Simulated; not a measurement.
# How far is this Sn₃As from the hull?

All numbers below come from DFT PBE, scalar-relativistic, plane waves, PAW. Settings: cutoff 420 eV, Γ-centred meshes spaced at most about 0.3 Å⁻¹, and about 0.25 Å⁻¹ or finer for metals (2π included), Gaussian smearing. No spin polarisation.

Formation energies are uncorrected and refer to the elements' standard structures at the same level. The references include grey tin.

Temperature and zero-point effects are left out. In Sn3As Im-3m, Sn4As3 R-3m an odd number of electrons in the primitive cell allows no gap without spin; a larger cell or a magnetic state could open one. The reference form of As is held partly by dispersion forces, which this level lacks.

The competitors are the elements and 4 reference phases of this chemical system (from databases or known types: Sn3As, Sn3As4, Sn4As3, SnAs), relaxed at the same level; other known phases may be missing.

The candidate was reached from: Sb3Au type (Im-3m).

```cif
data_structure
_symmetry_space_group_name_H-M 'Im-3m'
_symmetry_Int_Tables_number 229
_cell_length_a 6.0020
_cell_length_b 6.0020
_cell_length_c 6.0020
_cell_angle_alpha 90.000
_cell_angle_beta 90.000
_cell_angle_gamma 90.000
_cell_volume 216.22
loop_
_atom_site_label
_atom_site_type_symbol
_atom_site_symmetry_multiplicity
_atom_site_Wyckoff_symbol
_atom_site_fract_x
_atom_site_fract_y
_atom_site_fract_z
_atom_site_occupancy
Sn1 Sn 6 b 0.50000 0.00000 0.00000 1
As1 As 2 a 0.00000 0.00000 0.00000 1
```

Question: Where does it stand against these competitors?

Answer: Not stable. Its formation energy is 0.047 eV/atom. The lowest competing mixture at this composition is this:

```tsv
phase	space group	source	share of atoms	ΔE_f (eV/atom)
Sn	-	element	0.4167	0.000
Sn4As3	R-3m (No. 166)	COD	0.5833	-0.074
```

The mixture lies at -0.043 eV/atom, and the candidate lies 90 meV/atom above it (91 meV/atom from unrounded values). The candidate matches no cell in the subsets of the Crystallography Open Database and the Materials Project at hand. Checks: imaginary modes at Γ (to 70i cm⁻¹). So it is a saddle point, neither stable nor metastable.
